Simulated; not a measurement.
Consider the following.

FeCo:
```
FeCo
1.0
    2.84481     0.00000     0.00000
    0.00000     2.84481     0.00000
    0.00000     0.00000     2.84481
Fe Co
1 1
Direct
  0.00000   0.00000   0.00000
  0.50000   0.50000   0.50000
```
The run is spin-polarised.

This is the PBE-relaxed structure.

Question: All from the unnamed program at the PBE level (PAW), unless another level is named. Give the magnetic order.

Answer: ferromagnetic.

Space group Pm-3m (CsCl type). Symmetry was held in the PBE relaxation. Spin order of the final state: ferromagnetic, chosen from 5 collinear starts compared on coarse meshes (ties went to the first, and starts can fall back to one state), not a proven ground state. Textbook magnetic order: ferromagnetic.

Potentials: the earlier of the program's two PAW sets.
